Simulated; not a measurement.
# An elastic constant from a strain scan in SiGe

All numbers below come from DFT PBEsol, scalar-relativistic, plane waves, PAW. Cutoff 420 eV, Γ-centred 12×12×6 k-points, Gaussian smearing of 0.03 eV. No spin polarisation. Energies are free energies at this smearing, counted from the undisturbed cell; pressure is positive in compression.

The undisturbed cell (relaxed at this level; it needn't be the usual structure):

```xyz
4
Lattice="3.9006 0.0000 0.0000 -1.9503 3.3780 0.0000 0.0000 0.0000 6.4434" Properties=species:S:1:pos:R:3 pbc="T T T"
Si    1.9503    1.1260    5.6350
Si    0.0000    2.2520    2.4133
Ge    1.9503    1.1260    3.2246
Ge    0.0000    2.2520    0.0029
```

The cell is strained by ε times the Voigt pattern (0, 0, 0, 0, 1, 0) (xx, yy, zz, yz, xz, xy; engineering shear) with fractional coordinates fixed. The cell holds 4 atoms in V0 = 84.90 Å³. The stress column is τ = (1/V0) dE/dε, got from the stress tensor σ (compression positive) at each point as −det(1 + εP) σ : P(1 + εP)⁻¹, with P the pattern as a tensor.

| ε | ΔE (meV/atom) | τ (GPa) |
| --- | --- | --- |
| -0.0525 | 10.326 | -2.965 |
| -0.0450 | 7.589 | -2.544 |
| -0.0375 | 5.272 | -2.121 |
| -0.0300 | 3.375 | -1.698 |
| -0.0225 | 1.899 | -1.274 |
| -0.0150 | 0.844 | -0.850 |
| 0.0000 | 0.000 | 0.000 |
| 0.0150 | 0.844 | 0.850 |
| 0.0225 | 1.899 | 1.274 |
| 0.0300 | 3.375 | 1.698 |
| 0.0375 | 5.272 | 2.121 |
| 0.0450 | 7.589 | 2.544 |
| 0.0525 | 10.326 | 2.965 |
| 0.0600 | ? | ? |

Q: Which combination of elastic constants does this scan measure, and how large is it?

A: For small ε, τ = τ0 + Kε with K = pᵀCp, which for this pattern is C55 in the Cartesian frame shown. The parabola through τ at ε = -0.0150, 0 and 0.0150 has slope K = 57 GPa at zero. The energies per cell, E = NΔE, of the same two points give K = 2[E(ε₊)/ε₊ − E(ε₋)/ε₋]/[(ε₊ − ε₋)V0] = 57 GPa, in agreement. These are clamped-ion values.

Q: Predict the withheld row at ε = 0.0600 from the harmonic law, and compare.

A: ΔE = V0(τ0 ε + Kε²/2)/N = 13.507 meV/atom and τ = 3.40 GPa. The calculation gives 13.481 meV/atom and 3.39 GPa, a miss of 0.2 % of the harmonic energy, so the harmonic law still holds here.

Forces appear on the atoms along this scan, and letting them relax would lower the energy and soften the response.

Timing: 8 of the runs behind this (PBEsol single point; inputs of 4 atoms) needed 11 to 36 s of wall time each (median 35 s), on 1 to 2 threads of Intel Xeon Platinum 8259CL (Skylake/Cascade Lake) or Intel Xeon at 2.7 GHz. Launch command of the longest: `dft run input.yaml --threads 1 --pin off --max-ram 2560MiB --backend cpu --events-out ev --progress --plain --runs-dir out`. The hosts were shared, and the program was a development build.
